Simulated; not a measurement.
InP (wurtzite, space group No. 186) at seven volumes, the unnamed program at the r²SCAN level (PAW), shape and atoms relaxed at each. One row is withheld.

| V (Å³/atom) | P (GPa) | gap on the k-mesh (eV) |
|---|---|---|
| 23.441 | 7.94 | 1.65 |
| 24.214 | 4.84 | 1.46 |
| 24.987 | 2.22 | 1.28 |
| 25.759 | 0.00 | 1.10 |
| 26.532 | -1.88 | 0.92 |
| 27.305 | ? | ? |
| 28.078 | -4.81 | 0.59 |

Task: Fit the shown pressures and predict the withheld one.

Result: P = (3/2)B₀(x^(7/2) − x^(5/2))[1 + (3/4)(B′ − 4)(x − 1)] with x = (V₀/V)^(2/3). Least squares on the six rows gives V₀ = 25.760 Å³/atom, B₀ = 67.9 GPa, B′ = 4.55. At V = 27.305, x = 0.9619 and P = -3.46 GPa. The run itself gave -3.47 GPa.

Task: Do the same for the gap.

Result: A parabola in y = ln(V/V₀) gives E_g = 1.10 + (-5.9)y + (0)y² eV; at y = 0.0582 that is 0.75 eV. The run gave 0.76 eV.

Space group P6_3mc (wurtzite). The workflow started from a Materials Project entry (that database holds measured and hypothetical structures alike); the Crystallography Open Database copy checked does not list it. It is not the phase usual at ambient conditions (space group No. 216). Symmetry was held in the r²SCAN relaxation; its stability against distortions is not shown here. Spin–orbit coupling is left out wherever it is not named.

Potentials: the later of the program's two PAW sets.
